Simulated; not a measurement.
**Is this Nb2Al3 stable against decomposition?**

Computed with DFT PBE, scalar-relativistic, plane waves, PAW. All cells share a 420 eV cutoff and Γ-centred k meshes spaced at most about 0.3 Å⁻¹ (about 0.25 or finer for metals, 2π included). No spin polarisation.

The zero of energy is the elements' standard structures at the same level; no fitted shifts are applied.

Temperature and zero-point effects are left out.

The competitors are the elements and 3 reference phases of this chemical system (from databases or known types: Nb2Al, Nb3Al, NbAl3), relaxed at the same level; other known phases may be missing.

The candidate was reached from: close-packed layers stacked ABABC.

```yaml
crystal:
  lattice:
    - [2.92533, 0.00000, 0.00000]
    - [-1.46267, 2.53341, 0.00000]
    - [0.00000, 0.00000, 11.67447]
  atoms:
    - { symbol: Al, position: [0.33333, 0.66667, 0.19199] }
    - { symbol: Al, position: [0.00000, 0.00000, 0.38426] }
    - { symbol: Al, position: [0.33333, 0.66667, 0.57978] }
    - { symbol: Nb, position: [0.00000, 0.00000, 0.99703] }
    - { symbol: Nb, position: [0.66667, 0.33333, 0.77614] }
```

Question: Into what would it decompose?

Answer: Its formation energy is 0.016 eV/atom. The lowest competing mixture at this composition is this:

```json
{"phase": "NbAl3", "space group": "I4/mmm (No. 139)", "source": "Materials Project", "share of atoms": "0.6400", "ΔE_f (eV/atom)": "-0.422"}
{"phase": "Nb2Al", "space group": "P4_2/mnm (No. 136)", "source": "Materials Project", "share of atoms": "0.3600", "ΔE_f (eV/atom)": "-0.295"}
```

The mixture lies at -0.376 eV/atom, and the candidate lies 0.39 eV/atom above it. The candidate matches no cell in the subsets of the Crystallography Open Database and the Materials Project at hand. The margin is far too high for a likely synthesis.
